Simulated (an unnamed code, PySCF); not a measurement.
A molecule has these computed properties:

| Quantity | Value |
|---|---|
| orbital gap (ωB97X/def2-TZVPD, PySCF; gas phase, geometry B3LYP-D3(BJ)/def2-TZVPD) | 8.28 eV |
| atomisation energy De (CCSD(T)/CBS(cc-pVQZ,cc-pV5Z), the unnamed code; geometry B3LYP-D3(BJ)/def2-TZVP (unnamed code). Frozen core, no spin-orbit coupling) | 68.8 kcal/mol |
| vertical ionisation energy (to the doublet) (CCSD(T)/CBS(aug-cc-pVTZ,aug-cc-pVQZ), the unnamed code; geometry B3LYP-D3(BJ)/def2-TZVP (unnamed code). Frozen core, no spin-orbit coupling) | 8.36 eV |
| highest occupied level (PBE0/def2-TZVPD, PySCF; gas phase, geometry PBE0-D3(BJ)/def2-TZVPD) | -5.94 eV |
| highest occupied level (ωB97X/def2-TZVPD, PySCF; gas phase, geometry B3LYP-D3(BJ)/def2-TZVPD) | -8.14 eV |
| dipole moment (PBE/def2-TZVPD, PySCF; gas phase, geometry PBE0-D3(BJ)/def2-TZVPD) | 0.46 D |
| mean static polarisability (ωB97X/def2-TZVPD, PySCF; gas phase, geometry B3LYP-D3(BJ)/def2-TZVPD) | 41.4 bohr³ |
| dipole moment (ωB97X/def2-TZVPD, PySCF; gas phase, geometry B3LYP-D3(BJ)/def2-TZVPD) | 0.44 D |
| dipole moment (ωB97X/def2-TZVPD, PySCF; gas phase, geometry PBE0-D3(BJ)/def2-TZVPD) | 0.41 D |

Task: Identify it.
A. HGa (SMILES [GaH])
B. H6Ga2 (SMILES [GaH3].[GaH3])
C. H3Ga (SMILES [GaH3])
D. GaI2 (SMILES [I][Ga][I], multiplicity 2)

Result: A, HGa (SMILES [GaH]). The others differ: GaI2 (SMILES [I][Ga][I], multiplicity 2) has mean static polarisability 116 bohr³ (ωB97X/def2-TZVPD, PySCF; gas phase, geometry B3LYP-D3(BJ)/def2-SVP) and dipole moment 1.01 D (PBE/def2-TZVPD, PySCF; gas phase, geometry PBE0-D3(BJ)/def2-SVP); H6Ga2 (SMILES [GaH3].[GaH3]) has mean static polarisability 65.9 bohr³ (ωB97X/def2-TZVPD, PySCF; gas phase, geometry B3LYP-D3(BJ)/def2-TZVP) and orbital gap 11.74 eV (ωB97X/def2-TZVPD, PySCF; gas phase, geometry B3LYP-D3(BJ)/def2-TZVP); H3Ga (SMILES [GaH3]) has dipole moment 0.00 D (PBE/def2-TZVPD, PySCF) and highest occupied level -8.59 eV (PBE0/def2-TZVPD, PySCF; gas phase, geometry r2SCAN-D4/def2-TZVPD).

The unnamed code is a first-principles code.
